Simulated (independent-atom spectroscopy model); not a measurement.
**NiSb₂: calculated X-ray and electron spectroscopy data**

Density 7.926 g/cm³ (from a DFT-relaxed cell); formula mass 302 g/mol; mass fractions Ni 19.4 %, Sb 80.6 %.

**X-ray optical constants.** Computed refractive index n = 1 − δ + iβ (Henke tables, independent atoms, no near-edge structure). The attenuation length counts photoabsorption alone, and no critical angle is given where β exceeds 0.3 δ.

| hν (eV) | δ | β | attenuation length (μm) | critical angle (°) |
| --- | --- | --- | --- | --- |
| 116 | 5.594e-02 | 2.532e-02 | 0.0336 | – |
| 239 | 9.586e-03 | 3.530e-03 | 0.117 | – |
| 277 | 7.200e-03 | 2.667e-03 | 0.134 | – |
| 1486.7 | 5.800e-04 | 1.928e-04 | 0.344 | – |
| 2984.3 | 1.454e-04 | 1.735e-05 | 1.91 | 0.977 |
| 6930.3 | 2.892e-05 | 3.449e-06 | 4.13 | 0.436 |
| 8047.8 | 2.135e-05 | 1.993e-06 | 6.15 | 0.374 |
| 9080 | 1.698e-05 | 1.667e-06 | 6.52 | 0.334 |
| 17479.3 | 4.602e-06 | 1.456e-07 | 38.8 | 0.174 |

The total electron density is 2.05 per Å³.

**Photoelectron survey.** Simulated survey. Each area is atoms × Dirac-Hartree-Slater cross section × dipole angular factor (unpolarised light) × TPP-2M mean free path, with flat transmission and tabulated elemental binding energies, so there are no chemical shifts. The TPP-2M gap parameter is set to 0, which shortens the paths if the solid is an insulator. Listed are full shells bound by more than 14 eV, with kinetic energy above 150 eV and area above 1 % of the strongest (a doublet is listed only if both partners pass the cuts on binding and kinetic energy, and then whole if its stronger partner passes 1 %); Auger lines and the 2s levels of N, O and F are left out, and shallow levels are bands in real solids.

Conditions: photon energy 1486.7 eV, 60° between source and analyser.

```tsv
binding energy (eV)	assignment	relative intensity
32.1	Sb 4d5/2	15.8
33.3	Sb 4d3/2	11.0
66.2	Ni 3p3/2	6.2
68.0	Ni 3p1/2	3.2
95.6	Sb 4p	24.3
110.8	Ni 3s	3.8
153.2	Sb 4s	7.1
528.2	Sb 3d5/2	100.0
537.5	Sb 3d3/2	68.7
766.4	Sb 3p3/2	51.0
812.7	Sb 3p1/2	23.5
852.7	Ni 2p3/2	33.1
870.0	Ni 2p1/2	16.8
940.0	Sb 3s	14.9
1008.6	Ni 2s	10.3
```

**Photon attenuation.** Computed as the mass-weighted sum of elemental attenuation coefficients from the Elam tables.

```tsv
hν (keV)	μ/ρ (cm²/g)	half-value layer (mm)	photo (%)	coherent (%)	incoherent (%)
4.27	711.3	0.00123	99.3	0.7	0.0
4.83	813.7	0.00107	99.4	0.6	0.0
10	158.1	0.00553	98.4	1.5	0.0
20	24.53	0.0357	95.0	4.6	0.4
30	8.157	0.107	90.9	7.8	1.3
37.4	20.53	0.0426	97.2	2.2	0.5
59.54	5.955	0.147	94.3	3.7	2.0
100	1.502	0.582	86.4	6.0	7.6
150	0.5555	1.57	72.7	7.9	19.4
300	0.1575	5.55	35.7	7.6	56.7
```

**X-ray fluorescence.** Calculated with the Sherman equation for a thick sample under monochromatic light: primary fluorescence only, ideal detector. Only a fixed set of main lines is modelled (Kα, Kβ; from Sc Lℓ, Lη, Lα, Lβ1-4,6,15, Lγ1-3; from Gd Mα and Mβ, which are rough), and Siegbahn partners within 80 eV are merged at their weighted mean. Lines under 1 keV or 0.3 % are left out.

Conditions: 15 keV photons, incidence 45°, take-off 45° from the surface.

```
energy (keV)  assignment  relative intensity  depth (μm)
       3.188       Sb Lℓ                0.49         1.4
       3.604    Sb Lα1,2                17.1         1.9
       3.844      Sb Lβ1                10.4         2.2
       3.915    Sb Lβ3,4                 7.0         2.3
       4.101   Sb Lβ2,15                 2.9         2.5
       4.349      Sb Lγ1                0.73         1.2
       4.600    Sb Lγ2,3                0.65         1.0
       7.472    Ni Kα1,2               100.0         2.8
       8.265    Ni Kβ1,3                16.8         3.5
```

The depth is the 1/e sampling depth of each line in this geometry.
